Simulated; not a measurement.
Values for one crystal, relaxed and computed with r²SCAN in a plane-wave PAW code; other levels are named.

Volume per atom: 25.57 Å³
Electronic character: metallic (no gap)
Formation energy from the elements (no fitted shifts): -0.039 eV/atom
Density of states at the Fermi level: 0.34 states/eV per atom (mean over ±0.08 eV)

Q: Pick the material that matches.
A. Tl2Au, I4/mcm (Tl on 8h, Au on 4a)
B. NaAg2, cubic Laves (MgCu2 type)
C. ScPt, CsCl type
D. ScAu, CsCl type

A: A, Tl2Au, I4/mcm (Tl on 8h, Au on 4a)

The first step of the workflow began from a Materials Project structure, measured or hypothetical; the Crystallography Open Database files this formula in space group No. 140, but the cells were not matched. Its standing as an ambient phase is unchecked. Symmetry was held in the r²SCAN relaxation; its stability against distortions is not shown here. The references are the lowest solids computed at this level, not always the standard phases. Scalar-relativistic: spin–orbit coupling is off unless named, which matters more the heavier the elements.

Potentials: the later of the program's two PAW sets.
